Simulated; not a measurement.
NiSb (CsCl type, Pm-3m) at seven volumes, PBEsol in a plane-wave PAW code, scaled uniformly. One row is withheld.

```tsv
V (Å³/atom)	P (GPa)
15.081	14.59
15.578	8.82
16.075	3.96
16.573	0.00
17.070	-3.29
17.567	?
18.064	-8.57
```

Task: Fit the shown pressures and predict the withheld one.

Result: P = (3/2)B₀(x^(7/2) − x^(5/2))[1 + (3/4)(B′ − 4)(x − 1)] with x = (V₀/V)^(2/3). Least squares on the six rows gives V₀ = 16.573 Å³/atom, B₀ = 122 GPa, B′ = 4.92. At V = 17.567, x = 0.9619 and P = -6.16 GPa. The run itself gave -6.13 GPa.

The cell is a constructed one: a structure type filled with these elements; neither database checked (COD, Materials Project) lists it. COD files the formula under space group No. 194, so this cell is another polymorph or a model. Whether it is the stable phase at ambient conditions was not checked. Symmetry was held in the PBEsol relaxation; of distortions, only those at the zone centre were tested. The workflow began spin-polarised and lost its moments. Spin–orbit coupling is left out wherever it is not named.

Potentials: the earlier of the program's two PAW sets. The files were generated under PBE; for other functionals the program regenerates the frozen cores, and for LDA and PBEsol the local potential too.
